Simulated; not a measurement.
BiClO:
```xyz
6
Lattice="3.9095 0.0000 0.0000 0.0000 3.9095 0.0000 0.0000 0.0000 8.1519" Properties=species:S:1:pos:R:3 pbc="T T T"
Bi     0.0000     1.9548     6.8735
Bi     1.9548     0.0000     1.2784
Cl     1.9548     0.0000     5.4802
Cl     0.0000     1.9548     2.6717
O      0.0000     0.0000     0.0000
O      1.9548     1.9548     0.0000
```

Relaxed with PBE. Special points in fractions of this cell's reciprocal vectors: Γ (0.000, 0.000, 0.000); X (0.000, 0.500, 0.000); M (0.500, 0.500, 0.000); Z (0.000, 0.000, 0.500); R (0.000, 0.500, 0.500); A (0.500, 0.500, 0.500).

Q: List the band energies nearest the valence-band maximum at these points for PBE in a plane-wave PAW code.

A: In eV from the valence-band maximum; about four levels below and three above (degenerate sets whole), none deeper than 8.9 eV; points with the same levels are listed once.

| k | below | above |
|---|---|---|
| Γ | -1.00 -1.00 -0.87 -0.64 | 2.77 3.40 5.25 5.25 |
| X | -0.81 -0.81 -0.08 -0.08 | 4.49 4.49 5.25 5.25 |
| M | -0.77 -0.77 -0.57 -0.57 | 3.98 3.98 5.59 5.59 |
| Z | -0.83 -0.83 -0.59 -0.45 | 2.62 2.96 5.21 5.21 |
| R | -0.71 -0.71 -0.07 -0.07 | 4.37 4.37 5.27 5.27 |
| A | -0.98 -0.98 -0.57 -0.57 | 4.23 4.23 5.73 5.73 |

Space group P4/nmm. The workflow started from a Materials Project entry (that database holds measured and hypothetical structures alike); the Crystallography Open Database files this formula in space group No. 129, but the cells were not matched. Whether it is the stable phase at ambient conditions was not checked. Symmetry was held in the PBE relaxation; its stability against distortions is not shown here. A crystal of weakly bound layers computed without a dispersion correction: the cell and the soft elastic constants depend strongly on that. Scalar-relativistic: spin–orbit coupling is off unless named, which matters more the heavier the elements.

Potentials: the later of the program's two PAW sets.
